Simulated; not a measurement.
Ti (hcp (Mg type), space group No. 194) at seven volumes, PBEsol (plane waves, PAW), shape and atoms relaxed at each. One row is withheld.

| V (Å³/atom) | P (GPa) |
|---|---|
| 15.212 | ? |
| 15.713 | 8.26 |
| 16.215 | 3.85 |
| 16.716 | 0.00 |
| 17.218 | -3.35 |
| 17.719 | -6.28 |
| 18.221 | -8.82 |

### Question
Fit the shown pressures and predict the withheld one.

### Answer
P = (3/2)B₀(x^(7/2) − x^(5/2))[1 + (3/4)(B′ − 4)(x − 1)] with x = (V₀/V)^(2/3). Least squares on the six rows gives V₀ = 16.716 Å³/atom, B₀ = 120 GPa, B′ = 3.58. At V = 15.212, x = 1.0649 and P = 13.38 GPa. The run itself gave 13.31 GPa.

Space group P6_3/mmc (hcp (Mg type)). Symmetry was held in the PBEsol relaxation; of distortions, only those at the zone centre were tested. No spin polarisation was allowed.

Potentials: the earlier of the program's two PAW sets. The files were generated under PBE; for other functionals the program regenerates the frozen cores, and for LDA and PBEsol the local potential too.
